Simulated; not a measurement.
In r²SCAN (plane waves, PAW), LaScHO₂ in the tetragonal phase (P4/mmm; La on 1d, Sc on 1a, O on 2f, H on 1b) relaxes to a = 4.136 Å, c = 3.745 Å. La has 12 nearest neighbours from 2.79 Å (cuboctahedral). Its formation energy from the elements is -247 kJ/mol-atom, with no fitted shifts.

Electronic character: metallic (no gap). Gap from r²SCAN with spin–orbit coupling: none (metallic).

The bulk modulus is 130 GPa. Bader charges are La +1.80, Sc +1.84, O -1.44, H -0.77 e.

The start of the workflow was typed in or built on a structure type; neither database checked (COD, Materials Project) lists it. Whether it is the stable phase at ambient conditions was not checked. The cell was relaxed with r²SCAN under the symmetry of its start; whether a distortion lowers the energy is not shown. No spin polarisation was allowed. With an odd number of electrons in the cell and no spin polarisation, the count alone makes it a metal. The references are the lowest solids computed at this level, not always the standard phases (solids in place of the gases). Scalar-relativistic: spin–orbit coupling is off unless named, which matters more the heavier the elements.

Potentials: the earlier of the program's two PAW sets. The files were generated under PBE; for other functionals the program regenerates the frozen cores, and for LDA and PBEsol the local potential too.
